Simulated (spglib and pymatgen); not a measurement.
```cif
data_N4O4Ta4
_chemical_formula_sum 'Ta4 N4 O4'
_space_group_name_H-M_alt 'P21/c'
_space_group_IT_number 14
_space_group_name_Hall '-P 2ybc'
_cell_length_a 4.97914
_cell_length_b 5.04121
_cell_length_c 5.19528
_cell_angle_alpha 90.000
_cell_angle_beta 99.558
_cell_angle_gamma 90.000
loop_
_atom_site_label
_atom_site_type_symbol
_atom_site_symmetry_multiplicity
_atom_site_Wyckoff_symbol
_atom_site_fract_x
_atom_site_fract_y
_atom_site_fract_z
_atom_site_occupancy
Ta1 Ta 4 e 0.29299 0.04481 0.21587 1
N1 N 4 e 0.55597 0.25603 0.02065 1
O1 O 4 e 0.06249 0.32575 0.34712 1
```

Problem. How many optical modes are there at Γ, of which symmetry, and which show in IR and Raman spectra?

Solution. Point group 2/m, 12 atoms in the primitive cell, 36 modes. Γ = 9Ag + 9Bg + 9Au + 9Bu. Acoustic: Au + 2Bu. IR active: 8Au + 7Bu. Raman active: 9Ag + 9Bg. Silent: none. (Labels as in phonopy's character tables, standard setting.)

The structure is the DFT-relaxed one (GGA, GGA+U or r2SCAN) of Materials Project entry mp-4165. Worked out with spglib and pymatgen to 0.01 Å.
